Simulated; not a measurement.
Here is the system:

TiPbO3 (cubic perovskite)

```
TiPbO3
1.0
    7.93289     0.00000     0.00000
    3.96644     3.96644     0.00000
    0.00000     0.00000     3.96644
Pb Ti O
2 2 6
Cartesian
  0.00000   0.00000   0.00000
  3.96644   0.00000   0.00000
  1.98322   1.98322   1.98322
  5.94967   1.98322   1.98322
  7.93289   1.98322   1.98322
  3.96644   1.98322   1.98322
  1.98322   1.98322   0.00000
  5.94967   1.98322   0.00000
  1.98322   0.00000   1.98322
  5.94967   0.00000   1.98322
```

The atoms are displaced by Q × the pattern below (from a DFPT mode at M = (0.5, 0.5, 0.0), largest move 1; Q in Å), at fixed cell. (q is in reciprocal vectors of the primitive cell; the cell shown is doubled to hold the pattern.)

```json
[
 {"atom": "O5", "x": "1.000", "y": "0.000", "z": "0.000"},
 {"atom": "O6", "x": "-1.000", "y": "0.000", "z": "0.000"},
 {"atom": "O9", "x": "0.000", "y": "-1.000", "z": "0.000"},
 {"atom": "O10", "x": "0.000", "y": "1.000", "z": "0.000"}
]
```

Atoms not listed stay in place.

Computed with PBE (plane waves to 420 eV, PAW, scalar-relativistic). k mesh 8×8×8 (Γ-centred), Fermi-Dirac smearing 0.05 eV. The energy includes the smearing's −TS. Spin-orbit coupling is left out, though Pb is heavy. This is a high-temperature form of TiPbO3. TiPbO3 is run without spin polarisation. TiPbO3 was relaxed with its symmetry unable to fall. ΔE is measured from the undisplaced structure.

The scan covers Q from -0.100 to 0.100 Å in 13 points.

Problem. Which space group does the distorted structure have?

Solution. P4/mbm (No. 127), lowered from Pm-3m.

Problem. What is the energy change at Q = 0.100 Å?

Solution. 235.0 meV/cell.

Problem. What harmonic wavenumber does the curvature at Q = 0 give?

Solution. 426 cm⁻¹.

(For displaced atoms, the force is minus the slope of the energy, and its curvature is a force constant, which sets phonon frequencies.)
